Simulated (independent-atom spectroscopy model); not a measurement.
Calculated: angle-resolved photoelectron peak ratio of a uniform film on a substrate, with effective attenuation lengths from TPP-2M inelastic mean free paths (nominal band gaps) corrected for elastic scattering by the single-scattering albedo, Dirac-Hartree-Slater cross sections, magic-angle geometry in the dipole approximation. Angles are from the surface normal. Film Fe (7.82 g/cm³) on SiC (3.21 g/cm³), photon energy 1486.7 eV, peaks Fe 2p3/2 (film) and C 1s (substrate).

Attenuation lengths: 1.04 nm for the film peak in the film, 1.52 nm for the substrate peak in the film and 2.32 nm in the substrate.

Task: The model is R = R∞·[1 − exp(−d/(L_f cos θ))]/exp(−d/(L_s cos θ)), with L_f and L_s the lengths of the film and substrate peaks in the film, and R∞ = 8.336 the ratio of the two bulk signals. How thick is the film?

```
emission angle (°)  film/substrate ratio
                 0                  20.6
                10                  21.1
                20                  22.6
                30                  25.8
                40                  31.8
                45                  36.7
                50                  44.0
                55                  55.5
```

Result: d = 1.7 nm. At normal emission 1 − exp(−d/L_f) = 0.804 and exp(−d/L_s) = 0.326, which gives R ≈ 20.6.
